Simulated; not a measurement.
## TlSn: frozen-core PAW against all-electron methods

```
CELL_PARAMETERS angstrom
3.41583 0.00000 0.00000
0.00000 3.41583 0.00000
0.00000 0.00000 5.06380
ATOMIC_POSITIONS crystal
Tl 0.00000 0.00000 0.00000
Sn 0.50000 0.50000 0.50000
```

Atom numbers follow the list: Tl1, Sn2.

The conventional cell has a = 3.416 Å, b = 3.416 Å, c = 5.064 Å, α = 90.00°, β = 90.00°, γ = 90.00°. Tl (atom 1) is surrounded by 4 Tl at 3.42 Å and 8 Sn at 3.50 Å. Sn (atom 2) has 4 Sn at 3.42 Å and 8 Tl at 3.50 Å as nearest neighbours.

Structure from Materials Project entry mp-2556 (possibly hypothetical), not relaxed further. The listed cell was then made from it by scaling, straining or moving an atom.

Spin–orbit coupling is left out, though it moves levels of the heavy atoms by tenths of an eV or more.

Methods: DFT, PBE, PAW with the program's default frozen-core files, scalar-relativistic; DFT, PBE, all-electron LAPW, scalar-relativistic.

For PAW: a Γ-centred 10×10×7 k mesh, Fermi–Dirac smearing of 0.08 eV, cutoff 420 eV, no spin polarisation. LAPW targets a basis error of 0.5 meV/atom. The runs share mesh, smearing and spin set-up. Plane-wave (PAW) pressures include the program's estimate of the Pulay term.

Stress and pressure are positive in compression.

The change that made this cell: volume scaled by 1.02.

PAW results:

```
       quantity   PAW
 pressure (GPa)  0.17
stress xx (GPa)  0.20
stress zz (GPa)  0.13
```

(1) What does full-potential LAPW give for the same quantities?

## Answers

(1) 
```tsv
quantity	LAPW
pressure (GPa)	0.18
stress xx (GPa)	0.20
stress zz (GPa)	0.13
```

Run times: of two timed runs behind this (inputs of 2 atoms), the shorter took 5.1 s of wall time and the longer 23 s, on one thread of Arm Neoverse V2. Launch command: `dft run input.yaml --threads 1 --pin off --max-ram 2048MiB --backend cpu --events-out ev --progress --plain --runs-dir out`. The hosts were shared, so the times are rough. The program was a development build.
